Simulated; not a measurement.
# Formation energy of Pa2Te (antiCdI2 structure)

Level of theory: DFT, PBEsol, scalar-relativistic, collinear spin; plane waves to 420 eV with PAW datasets, Γ-centred 12×12×4 mesh, 0.05 eV Gaussian smearing. The datasets are the program's generated set soft_2.

This is a trial structure made by placing the elements on a prototype's sites, so it needn't be the stable form.

The structure is trigonal, space group P-3m1 (No. 164). Conventional cell: a = 3.251 Å, b = 3.251 Å, c = 8.061 Å, α = 90.00°, β = 90.00°, γ = 120.00°. Pa (site symmetry 3m) is surrounded by 3 Te at 3.22 Å and 9 Pa at 3.25 to 3.39 Å. Te (site symmetry -3m) is surrounded by 6 Pa at 3.22 Å and 6 Te at 3.25 Å. (Shells end 15 % past the nearest neighbour.)

The elements were computed in their standard states with the same datasets, cutoff and functional (metals past bismuth relaxed, though not below 94.5 % of their measured volumes, the rest of the way estimated from pressure and bulk modulus). Absolute energies hang on the potentials; compare differences alone.

Energy of the relaxed cell (3 atoms, smearing extrapolated to zero): -33835.445 eV. Elements, in eV/atom: Pa -13466.883, Te -6901.513.

Q: What is the formation energy?

A: [-33835.445 − (2 × -13466.883 + 1 × -6901.513)] / 3 = -0.06 eV/atom, or -5 kJ per mole of atoms.

The value is for 0 K, without zero-point energy. A negative value shows stability against the elements alone, not against other compounds or structures.

For elements this heavy, spin–orbit coupling would shift levels and gaps; it isn't included here. The run wasn't fully tested for a lower electronic state. The starting moments died out; a magnetic state reached from other starts isn't excluded.

Timing: the run behind this (3 atoms in its input, 2 SCF iterations) took 46 s of wall time on 4 threads of Arm Neoverse N1, with a peak memory of 1 GiB. Launch command: `dft run input.yaml --threads 4 --pin off --max-ram 4096MiB --backend cpu --events-out ev --progress --plain --runs-dir out`. The host was shared, so the time is rough. The program was a development build.
